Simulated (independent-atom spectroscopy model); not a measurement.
Simulated: angle-resolved photoelectron peak ratio of a uniform film on a substrate, with effective attenuation lengths from TPP-2M inelastic mean free paths (nominal band gaps) corrected for elastic scattering by the single-scattering albedo, Dirac-Hartree-Slater cross sections, magic-angle geometry in the dipole approximation. Angles are from the surface normal. Film BN (2.02 g/cm³) on GaN (6.15 g/cm³), photon energy 1253.6 eV, peaks B 1s (film) and Ga 3p3/2 (substrate).

Attenuation lengths: 2.82 nm for the film peak in the film, 3.02 nm for the substrate peak in the film and 1.76 nm in the substrate.

Task: The model is R = R∞·[1 − exp(−d/(L_f cos θ))]/exp(−d/(L_s cos θ)), with L_f and L_s the lengths of the film and substrate peaks in the film, and R∞ = 0.4510 the ratio of the two bulk signals. How thick is the film?

```
emission angle (°)  film/substrate ratio
                 0                0.0809
                10                0.0822
                20                0.0865
                30                0.0945
                40                 0.108
                45                 0.118
                50                 0.131
                55                 0.149
```

Result: d = 0.47 nm. At normal emission 1 − exp(−d/L_f) = 0.153 and exp(−d/L_s) = 0.856, which gives R ≈ 0.0809.
